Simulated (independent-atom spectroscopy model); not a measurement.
## X-ray reflectivity of Nb₂O₅ / MgO

Model calculation of the specular X-ray reflectivity by Parratt recursion with Névot-Croce roughness and Henke factors; no beam divergence or background; θ is the grazing angle of incidence, not 2θ. Photon energy 10000 eV; layers from the top.

```csv
layer,density (g/cm³),thickness (nm),roughness of its top (nm)
Nb₂O₅,3.96,3.65,0.88
MgO,3.58,substrate,0.54
```

```csv
θ (°),log₁₀ R
0.1,-0.01
0.15,-0.02
0.2,-0.03
0.25,-0.94
0.3,-1.51
0.35,-1.91
0.4,-2.23
0.45,-2.50
0.5,-2.75
0.55,-2.98
0.6,-3.20
0.65,-3.41
0.7,-3.61
0.75,-3.81
0.8,-4.02
0.85,-4.22
0.9,-4.43
0.95,-4.63
1,-4.84
1.05,-5.05
1.1,-5.26
1.15,-5.47
1.2,-5.67
1.25,-5.87
1.3,-6.06
1.35,-6.25
1.4,-6.43
1.45,-6.61
1.5,-6.79
1.55,-6.97
1.6,-7.17
1.65,-7.37
1.7,-7.59
1.75,-7.82
1.8,-8.07
1.85,-8.35
1.9,-8.66
```

The reflectivity stays below one half from 0.25° on. Away from its ends the grid shows no minima deeper than 0.02 in log₁₀ R, and log₁₀ R is -8.7 at 1.9°.
